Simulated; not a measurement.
BaAlGeH (P3m1) from a database structure, relaxed with r2SCAN, was run under altered settings. All numbers are computed, without spin polarisation but where a row says otherwise.

```
CELL_PARAMETERS angstrom
4.34649 0.00000 0.00000
-2.17324 3.76417 0.00000
0.00000 0.00000 5.26033
ATOMIC_POSITIONS crystal
Ba 0.33333 0.66667 0.10176
Al 0.00000 0.00000 0.64148
Ge 0.66667 0.33333 0.55428
H 0.00000 0.00000 0.96848
```

The base run's other keys:
```yaml
kpoints:
  mp_grid: { grid: [6, 6, 2] }
hamiltonian:
  xc: hse06
scf:
  occupations: { method: fixed }
  n_extra_bands: 5
```

It takes 16 iterations with 1715 plane waves at 420 eV and 14 k points, and leaves a mean stress of -0.18 GPa. The gap over this mesh is 1.227 eV. It ran on 4 threads of Arm Neoverse N1 (shared host).

Outcomes, with energy and stress as changes against the base:
```
                                      setting    outcome  ΔF (meV/atom)  Δ mean stress (GPa)  gap on the mesh (eV)  iterations  wall time
     PBE hybrid, exx coeff 0.3, omega 0.1 1/Å  converged              –                 -0.3                 1.600          17       40 s
hamiltonian.xc: r2scan50 (cutoff then 500 eV)  converged              –                 -0.8                 2.933          20       73 s
                        hamiltonian.xc: wpbeh  converged              –                 +0.2                 1.229          16       40 s
    PBE hybrid, exx coeff -0.2, omega 0.3 1/Å    refused              –                    –                     –           –     0.04 s
                           basis.ecutwfc: 900    cut off              –                    –                     –          16    2.7 min
```
A dash marks a value that wasn't obtained or can't be compared. «Cut off» means the job's short time limit, which needn't be the setting's fault. Stress is positive in compression. The base took 39 s. The base's mesh is coarse for a hybrid, so its own values aren't converged.

- PBE hybrid, exx coeff 0.3, omega 0.1 1/Å. That is 30 % exact exchange, screened with ω = 0.1 1/Å, against HSE06's 25 % screened at 0.208 1/Å. The mean stress moves by -0.3 GPa and the gap on the mesh by +0.373 eV (to 1.600). Totals of different functionals aren't comparable. The program warns that on this mesh the truncation of the exchange isn't bounded, so part of the change can be an error of the mesh.
- hamiltonian.xc: r2scan50. The cutoff follows the functional, from 420 to 500 eV. The mean stress moves by -0.8 GPa and the gap on the mesh by +1.707 eV (to 2.933). It's another functional on the same cell, so totals aren't comparable.
- hamiltonian.xc: wpbeh. The mean stress moves by +0.2 GPa and the gap on the mesh by +0.003 eV (to 1.229). It's another functional on the same cell, so totals aren't comparable.
- PBE hybrid, exx coeff -0.2, omega 0.3 1/Å. The program doesn't start. Error: invalid value for `hamiltonian.xc.exx.coeff`: must be finite and in (0, 1]; got -0.2
- basis.ecutwfc: 900. It was cut off at its time limit, after 16 iterations (the base needs 16).

Spin-orbit coupling is left out.

The stress of a hybrid is loosely converged in these runs.

The meshes of the hybrids are coarse, so their gaps aren't converged to the digits shown.
